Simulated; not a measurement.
AlZnNO:
```cif
data_AlNOZn
_chemical_formula_sum 'Al1 Zn1 O1 N1'
_space_group_name_H-M_alt 'P3m1'
_space_group_IT_number 156
_space_group_name_Hall 'P 3 -2"'
_cell_length_a 3.16664
_cell_length_b 3.16664
_cell_length_c 5.20820
_cell_angle_alpha 90.000
_cell_angle_beta 90.000
_cell_angle_gamma 120.000
loop_
_atom_site_label
_atom_site_type_symbol
_atom_site_symmetry_multiplicity
_atom_site_Wyckoff_symbol
_atom_site_fract_x
_atom_site_fract_y
_atom_site_fract_z
_atom_site_occupancy
Al1 Al 1 b 0.33333 0.66667 0.50446 1
Zn1 Zn 1 c 0.66667 0.33333 0.98667 1
O1 O 1 b 0.33333 0.66667 0.15307 1
N1 N 1 c 0.66667 0.33333 0.60579 1
```

Relaxed at zero pressure with DFT-PBE with PAW potentials.

Task: The volume is raised by 6 % and shape and atoms relax at that volume. What pressure results, and how do the axes share the change?

Result: -8.3 GPa; a 2.1 %, b 2.1 %, c 1.8 %; the energy rises by 19 meV/atom.

Task: The gap sampled on the k-mesh is 2.19 eV before. And after?

Result: 1.91 eV.

Task: Give the new structure.

Result: 
Space group P3m1 (No. 156); a = b = 3.232 Å, c = 5.300 Å, α = β = 90.00°, γ = 120.00°

```csv
atom,site,symmetry,x,y,z
Al,1b,3m.,0.3333,0.6667,0.5037
Zn,1c,3m.,0.6667,0.3333,0.9872
O,1b,3m.,0.3333,0.6667,0.1536
N,1c,3m.,0.6667,0.3333,0.6055
```

The phase is kept; no other phase was compared at this pressure.

The start of the workflow was typed in or built on a structure type; neither database checked (COD, Materials Project) lists it. Whether it is the stable phase at ambient conditions was not checked. The PBE relaxation kept the symmetry of its start; its stability against distortions is not shown here.

Potentials: the earlier of the program's two PAW sets.
